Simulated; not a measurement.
Given:

TiC:
```cif
data_C2Ti2
_chemical_formula_sum 'Ti2 C2'
_space_group_name_H-M_alt 'P 1'
_space_group_IT_number 1
_cell_length_a 3.61447
_cell_length_b 3.61447
_cell_length_c 4.28600
_cell_angle_alpha 90.000
_cell_angle_beta 90.000
_cell_angle_gamma 120.000
loop_
_space_group_symop_operation_xyz
  'x, y, z'
loop_
_atom_site_label
_atom_site_type_symbol
_atom_site_fract_x
_atom_site_fract_y
_atom_site_fract_z
_atom_site_occupancy
Ti1 Ti 0.33333 0.66667 0.25000 1
Ti2 Ti 0.66667 0.33333 0.75000 1
C1 C 0.33333 0.66667 0.75000 1
C2 C 0.66667 0.33333 0.25000 1
```

This is the PBE-relaxed structure.

Question: All from PBE (plane waves, PAW), unless another level is named. Estimate the electronic character.

Answer: metallic (no gap).

Question: Give the formation energy from the elements (no fitted shifts).

Answer: -0.58 eV/atom.

Question: Next, the density of states at the Fermi level?

Answer: 0.11 states/eV per atom (mean over ±0.08 eV).

Space group P6_3/mmc. The start of the workflow was typed in or built on a structure type; neither database checked (COD, Materials Project) lists it. It is not the phase usual at ambient conditions (space group No. 225). Symmetry was held in the PBE relaxation; whether a distortion lowers the energy is not shown. No spin polarisation was allowed. The volume moved by -15 % from the start of the relaxation. The references are the lowest solids computed at this level, not always the standard phases.

Potentials: the earlier of the program's two PAW sets.
